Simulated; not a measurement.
Each is relaxed and computed with an electronic-structure code at the PBE level (PAW). Which is the only one with a gap?
A. GaSb, zinc blende
B. InAs, zinc blende
C. MgB2, MoSi2 or CaC2 type
D. MgTe, zinc blende

D, MgTe, zinc blende. MgTe: gap 2.33 eV (direct); InAs: metal; MgB2: metal; GaSb: metal. Real GaSb and InAs are semiconductors, whose small gaps PBE closes here. Constructed cells (a structure type filled with these elements, in neither database checked): MgB2, MoSi2 or CaC2 type. Not the usual ambient phase: MgB2, MoSi2 or CaC2 type; MgTe, zinc blende (usually wurtzite). All cells were relaxed under the symmetry of their starts (and spin orders); stability against distortions was not tested throughout. Spin–orbit coupling is left out wherever it is not named.

Potentials: the later of the program's two PAW sets.
